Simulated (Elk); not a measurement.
O K-edge absorption of GdO

```yaml
crystal:
  lattice:
    - [0.00000, 2.69613, 2.69613]
    - [2.69613, 0.00000, 2.69613]
    - [2.69613, 2.69613, 0.00000]
  atoms:
    - { symbol: Gd, position: [0.00000, 0.00000, 0.00000] }
    - { symbol: O, position: [0.75000, 0.75000, 0.75000] }
```

Atom numbers follow the list: Gd1, O2.

The cell is the one relaxed in the Materials Project (mp-7870), not relaxed further here; entries there can be hypothetical.

Where the f shell is localised, expect the real compound to differ from this run without U.

Runs of this kind can end on a higher state of the open shell or of the magnetic order, so this needn't be the ground state of the method.

No spin–orbit coupling, which matters for the heavy atoms here.

Level of theory: DFT, PBE, all-electron APW+lo, Dirac cores, scalar-relativistic bands (Elk 11.2.3 with local patches).

Settings: a Γ-centred 11×11×11 k mesh, Fermi–Dirac smearing of 0.272 eV, R·Kmax = 8 on the mean sphere radius, lmax = 10, spin-polarised from start moments Gd1 up, ending with a cell moment of 7.19 μB; no run of a second program bears this one out, and levels, gaps and moments can depend on Elk's basis and start.

The O 1s shell is put among the bands by a local orbital, and Im ε is summed over dipole transitions between independent particles: no core hole and no many-body shifts, Lorentzian width 0.27 eV, then smoothed by a Gaussian of σ = 0.45 eV. The mean is that of the xx, yy and zz components. Energies count from the threshold (the core level to the lowest empty state), 507 eV on the Kohn–Sham scale; measured edges lie higher. Heights depend on the basis, and the smearing of the occupations adds weight just under the threshold. Peak positions grow less certain, by 1 to 2 eV, past some 12 eV over an onset, and fine ripples come from the finite k mesh.

Intensity scaled to 100 at the maximum of the mean:

| E − threshold (eV) | mean |
| --- | --- |
| -1.4 | 6 |
| -0.7 | 13 |
| -0.1 | 32 |
| 0.5 | 56 |
| 1.2 | 77 |
| 1.8 | 85 |
| 2.4 | 75 |
| 3.1 | 53 |
| 3.7 | 47 |
| 4.3 | 57 |
| 5.0 | 85 |
| 5.6 | 100 |
| 6.2 | 95 |
| 6.9 | 77 |
| 7.5 | 48 |
| 8.2 | 40 |
| 8.8 | 42 |
| 9.4 | 43 |
| 10.1 | 44 |
| 10.7 | 46 |
| 11.3 | 48 |
| 12.0 | 48 |
| 12.6 | 44 |
| 13.2 | 43 |
| 13.9 | 47 |
| 14.5 | 48 |
| 15.1 | 43 |
| 15.8 | 35 |
| 16.4 | 34 |
| 17.0 | 42 |
| 17.7 | 49 |

**Question.** List the distinct peaks of the mean spectrum (prominence of 5 units or more within this range), on the full energy grid.

**Answer.** 1.8 eV (85), 5.6 eV (100), 11.6 eV (49), 14.3 eV (49).

The Elk run behind this (2 atoms in its input) took 53 min (wall time) on one thread of Arm Neoverse N1. Launch command: `OMP_NUM_THREADS=1 elk`. The host was shared, so the time is rough.
